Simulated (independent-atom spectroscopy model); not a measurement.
Calculated for a thin film: kinematic factor at the mean atomic weight, Rutherford cross section in the laboratory frame with L'Ecuyer screening, area = atoms × cross section. Energy loss, isotope splitting and nuclear resonances are left out, resolution is ideal, and atoms about as light as the ion give no peak. Conditions: 0.1 MeV ¹H ions, scattering angle 160°.

Task: Which composition gives this spectrum?

```
energy (keV)  relative intensity
        69.6                0.88
        87.0                20.8
        92.8               100.0
```

In this model the signal per atom, relative to the largest, is 0.0441 for the peak at 69.6, 0.346 for the peak at 87.0, 1.00 for the peak at 92.8.

A. Cr₅Si₃B
B. Cr₃Si₂B
C. Cr₅SiB₂
D. Cr₃Si₃B

Result: A. Assignments: 69.6 B, 87.0 Si, 92.8 Cr. Intensity over signal per atom gives B 0.88/0.0441 ≈ 20, Si 20.8/0.346 ≈ 60, Cr 100.0/1.00 ≈ 100, in the ratio 1 : 3 : 5.
